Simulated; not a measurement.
ZrGeTe:
```yaml
crystal:
  lattice:
    - [3.88744, 0.00000, 0.00000]
    - [0.00000, 3.88744, 0.00000]
    - [0.00000, 0.00000, 8.75186]
  atoms:
    - { symbol: Ge, position: [0.00000, 0.00000, 0.00000] }
    - { symbol: Ge, position: [0.50000, 0.50000, 0.00000] }
    - { symbol: Te, position: [0.00000, 0.50000, 0.62356] }
    - { symbol: Te, position: [0.50000, 0.00000, 0.37644] }
    - { symbol: Zr, position: [0.00000, 0.50000, 0.24564] }
    - { symbol: Zr, position: [0.50000, 0.00000, 0.75436] }
```

This is the PBE-relaxed structure.

Q: All from the unnamed program at the PBE level (PAW), unless another level is named. Estimate the electronic character.

A: metallic (no gap).

Q: Next, the formation energy from the elements (no fitted shifts)?

A: -0.79 eV/atom.

Q: Next, the density of states at the Fermi level?

A: 0.11 states/eV per atom (mean over ±0.08 eV).

Space group P4/nmm. The workflow started from an entry of the Crystallography Open Database (COD). Its standing as an ambient phase is unchecked. The PBE relaxation kept the symmetry of its start; whether a distortion lowers the energy is not shown. No spin polarisation was allowed. The references are the lowest solids computed at this level, not always the standard phases. Spin–orbit coupling is left out wherever it is not named.

Potentials: the later of the program's two PAW sets.
